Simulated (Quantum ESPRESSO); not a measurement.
CsCdBr3 is taken in the cubic space group Pm-3m (No. 221), the cubic perovskite structure, Pearson symbol cP5. Conventional cell: a = 5.530 Å, b = 5.530 Å, c = 5.530 Å, α = 90.00°, β = 90.00°, γ = 90.00°. Br on 3c is surrounded by 2 Cd at 2.765 Å and 4 Cs at 3.910 Å (octahedral). Cd on 1b has 6 Br at 2.765 Å (octahedral). Cs on 1a is coordinated by 12 Br at 3.910 Å (cuboctahedral). (Neighbours: up to the widest gap in distance over summed covalent radii, below 1.35, at either atom; cation-cation contacts left out.)

The geometry is that of Materials Project entry mp-570231, symmetrised and not relaxed again.

Task: What does PBEsol (Quantum ESPRESSO, PseudoDojo norm-conserving, 102 Ry, no spin-orbit coupling) give for the electronic structure near the Fermi level?

Result: The PBEsol gap is indirect, 0.68 eV, from R to Γ; the smallest direct gap is 1.04 eV. Another valence extremum on the path lies within 0.02 eV, too close to call. Spin-orbit splittings are left out. The cell is held in this high symmetry; tilts and polar distortions were not searched.
